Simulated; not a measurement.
Putting Ca into ZrS₂

Theory: DFT r2SCAN, scalar-relativistic, plane waves, PAW.

Settings: cutoff 500 eV, Γ-centred mesh 6×6×4 on the computed 3-atom cell, Gaussian smearing of 0.02 eV; no spin polarisation for the host; each changed cell takes a mesh and smearing chosen by its own gap and starts from the host's moments or customary ones, or runs without spin. Cells and atoms are relaxed to the nearest stationary point that keeps the symmetry of their start (forces under 0.02 to 0.04 eV/Å, stress under 0.1 to 0.2 GPa); energies are at zero smearing, without zero-point or thermal terms.

Relaxed host (gap on the mesh 1.40 eV):

```yaml
crystal:
  lattice:
    - [3.69456, 0.00000, 0.00000]
    - [-1.84728, 3.19958, 0.00000]
    - [0.00000, 0.00000, 6.07910]
  atoms:
    - { symbol: Zr, position: [0.00000, 0.00000, 0.00000] }
    - { symbol: S, position: [0.66667, 0.33333, 0.76416] }
    - { symbol: S, position: [0.33333, 0.66667, 0.23584] }
```

Cases: (1) 1 Ca in a 1×1×1 repeat of the cell, at (0.000 0.000 0.500) in fractions of that repeat, 2.67 Å from the nearest atom of the relaxed host; (2) 1 Ca in a 2×2×1 repeat of the cell, at (0.500 0.500 0.500) in fractions of that repeat, 2.67 Å from the nearest atom of the relaxed host.

**Question.** Give the energy per Ca taken from Ca metal (negative: uptake is favourable), the mean voltage, the swelling and the final surroundings.

**Answer.**
```csv
case,formula,energy per Ca (eV),mean voltage (V),ΔV (%),principal strains (%),nearest host atoms of the first Ca,gap (eV)
1,CaZrS2,-2.25,1.13,+12.1,+12.5 -0.1 -0.1,6 (S) from 2.80 Å,0
2,CaZr4S8,-3.32,1.66,+10.3,+13.9 -1.6 -1.6,6 (S) from 2.85 Å,0
```

Each ion keeps what symmetry its start has, so a lower place off a symmetric site can be missed, above all for H.

Voltages count 2 electrons per Ca and hold for the ions inside the host, not for its break-up into other phases.

Relaxed structure of case 2, the lowest per ion:

Space group P-3m1 (No. 164). a = 7.273 Å, b = 7.273 Å, c = 6.924 Å, α = 90.00°, β = 90.00°, γ = 120.00°
```tsv
atom	site	symmetry	x	y	z
Zr	3e	.2/m.	0.5000	0.0000	0.0000
Zr	1a	-3m.	0.0000	0.0000	0.0000
S	6i	.m.	0.8336	0.6673	0.7794
S	2d	3m.	0.3333	0.6667	0.7886
Ca	1b	-3m.	0.0000	0.0000	0.5000
```

Each cell of ZrS2 holds layers, and where no dispersion correction was added their binding is poorly described.

Cost: 3 runs of about 1.5 core-minutes in all, on AMD EPYC 9B45 (Zen 5) (shared hosts).